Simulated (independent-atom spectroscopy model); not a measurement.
## Data sheet for KNbF₆ from an independent-atom model

Density 3.03 g/cm³ (from a cell in the Crystallography Open Database); formula mass 246 g/mol; mass fractions K 15.9 %, Nb 37.8 %, F 46.3 %.

**Photoelectron survey.** Peak areas are calculated for a homogeneous solid (computed cross sections, dipole angular factors, TPP-2M paths, tabulated binding energies of the elements, no chemical shifts). The TPP-2M gap parameter is set to 0, which shortens the paths if the solid is an insulator. Listed are full shells bound by more than 14 eV, with kinetic energy above 150 eV and area above 1 % of the strongest (a doublet is listed only if both partners pass the cuts on binding and kinetic energy, and then whole if its stronger partner passes 1 %); Auger lines and the 2s levels of N, O and F are left out, and shallow levels are bands in real solids.

Conditions: photon energy 1253.6 eV, 54.7° between source and analyser.

```csv
binding energy (eV),assignment,relative intensity
18.3,K 3p,2.5
30.8,Nb 4p3/2,4.6
32.6,Nb 4p1/2,2.4
34.8,K 3s,1.7
56.4,Nb 4s,2.3
202.3,Nb 3d5/2,30.5
205.0,Nb 3d3/2,20.9
294.6,K 2p3/2,15.3
297.3,K 2p1/2,7.8
360.6,Nb 3p3/2,26.0
376.1,Nb 3p1/2,13.0
378.6,K 2s,10.8
466.6,Nb 3s,9.2
685.4,F 1s,100.0
```

**Electron-excited X-ray lines.** Line intensities are computed for a thin foil, without absorption or detector efficiency. Only a fixed set of main lines is modelled (Kα, Kβ; from Sc Lℓ, Lη, Lα, Lβ1-4,6,15, Lγ1-3; from Gd Mα and Mβ, which are rough), and Siegbahn partners within 80 eV are merged at their weighted mean. Lines under 0.5 % are left out.

Conditions: 200 keV beam, spectrum up to 40 keV.

| energy (keV) | assignment | relative intensity |
| --- | --- | --- |
| 0.677 | F Kα1,2 | 100.0 |
| 1.902 | Nb Lℓ | 1.2 |
| 2.166 | Nb Lα1,2 | 31.2 |
| 2.257 | Nb Lβ1 | 11.2 |
| 2.329 | Nb Lβ3,4 | 2.5 |
| 2.367 | Nb Lβ2,15 | 0.76 |
| 3.313 | K Kα1,2 | 28.5 |
| 3.590 | K Kβ1,3 | 3.3 |
| 16.521 | Nb Kα2 | 5.0 |
| 16.615 | Nb Kα1 | 9.6 |
| 18.617 | Nb Kβ1,3 | 2.4 |

**Electron mean free paths.** Computed with TPP-2M (inelastic) and free-atom Dirac partial waves (elastic, transport); the effective attenuation length for overlayers is L = λ(1 − 0.738 ω) with albedo ω = λ/(λ + λ_tr). The TPP-2M gap parameter is set to 0, which shortens the paths if the solid is an insulator. Both formulas are extrapolated above 2 keV.

TPP-2M valence count per formula unit: 48; free-electron plasmon energy 22.1 eV.

```csv
energy (eV),inelastic λ (nm),elastic (nm),transport (nm),albedo,attenuation length (nm)
700,1.71,1.40,7.55,0.184,1.47
1000,2.23,1.75,12.3,0.154,1.98
1200,2.57,1.98,15.9,0.139,2.31
1380,2.87,2.17,19.4,0.129,2.60
1400,2.91,2.19,19.8,0.128,2.63
5000,8.22,5.47,138,0.056,7.88
8520,12.9,8.30,327,0.038,12.5
10000,14.8,9.41,424,0.034,14.4
```

**X-ray fluorescence.** Simulated primary fluorescence of a thick homogeneous sample (Sherman equation, xraylib cascade cross sections); no secondary enhancement or detector response. Only a fixed set of main lines is modelled (Kα, Kβ; from Sc Lℓ, Lη, Lα, Lβ1-4,6,15, Lγ1-3; from Gd Mα and Mβ, which are rough), and Siegbahn partners within 80 eV are merged at their weighted mean. Lines under 1 keV or 0.3 % are left out.

Conditions: 8.048 keV photons, incidence 60°, take-off 40° from the surface.

| energy (keV) | assignment | relative intensity | depth (μm) |
| --- | --- | --- | --- |
| 1.902 | Nb Lℓ | 0.98 | 2.0 |
| 1.996 | Nb Lη | 0.33 | 2.3 |
| 2.166 | Nb Lα1,2 | 35.1 | 2.8 |
| 2.257 | Nb Lβ1 | 14.4 | 3.1 |
| 2.329 | Nb Lβ3,4 | 5.6 | 3.3 |
| 2.367 | Nb Lβ2,15 | 1.1 | 3.5 |
| 2.664 | Nb Lγ2,3 | 0.47 | 1.9 |
| 3.313 | K Kα1,2 | 100.0 | 2.8 |
| 3.590 | K Kβ1,3 | 14.0 | 3.4 |

The depth is the 1/e sampling depth of each line in this geometry.
